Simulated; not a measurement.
IrC:
```xyz
2
Lattice="0.0000 2.1973 2.1973 2.1973 0.0000 2.1973 2.1973 2.1973 0.0000" Properties=species:S:1:pos:R:3 pbc="T T T"
Ir     0.0000     0.0000     0.0000
C      2.1973     2.1973     2.1973
```

Relaxed with PBE. Special points in fractions of this cell's reciprocal vectors: Γ (0.000, 0.000, 0.000); X (0.500, 0.000, 0.500); U (0.625, 0.250, 0.625); K (0.375, 0.375, 0.750); L (0.500, 0.500, 0.500); W (0.500, 0.250, 0.750).

**Question.** List the band energies nearest the Fermi level at these points for plane-wave PAW PBE.

**Answer.** In eV from the Fermi level; about four levels below and three above (degenerate sets whole), none deeper than 8.9 eV; … stands for higher levels left out; points with the same levels are listed once.

| k | below | above |
|---|---|---|
| Γ | -2.80 -2.80 -0.55 -0.55 -0.55 | … |
| X | -2.28 -2.28 -1.61 -0.51 -0.51 | … |
| U | -5.97 -5.16 -2.35 -0.99 | 0.25 2.05 … |
| L | -6.68 -6.68 -1.28 -1.28 | 0.20 5.83 … |
| W | -6.10 -6.10 -0.64 -0.64 -0.50 | 1.13 … |

Space group Fm-3m (rock salt). The start of the workflow was typed in or built on a structure type; neither database checked (COD, Materials Project) lists it. Symmetry was held in the PBE relaxation; its stability against distortions is not shown here. The run is not spin-polarised. Its formation energy is positive at this level, so this hypothetical compound is unstable against decomposition into the elements there. Spin–orbit coupling is left out wherever it is not named.

Potentials: the earlier of the program's two PAW sets.
